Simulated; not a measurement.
Question: Each is relaxed and computed with plane-wave PAW PBE. Which is the only metal?
A. AlGa3As4, P-4m2 (Pearson symbol tP8)
B. Al3GaAs4, P-4m2 (Pearson symbol tP8)
C. GaAs, rock salt
D. AlGaAs2, P-4m2 (Pearson symbol tP8)

Answer: C, GaAs, rock salt. GaAs: metal; AlGa3As4: gap 0.53 eV (direct); Al3GaAs4: gap 1.27 eV (direct); AlGaAs2: gap 0.90 eV (direct). Typed or built starts, not in the databases checked: GaAs, rock salt; AlGa3As4, P-4m2 (Pearson symbol tP8); Al3GaAs4, P-4m2 (Pearson symbol tP8); AlGaAs2, P-4m2 (Pearson symbol tP8). Not the usual ambient phase: GaAs, rock salt. All cells were relaxed under the symmetry of their starts (and spin orders); stability against distortions was not tested throughout. Spin–orbit coupling is left out wherever it is not named.

Potentials: the earlier of the program's two PAW sets.
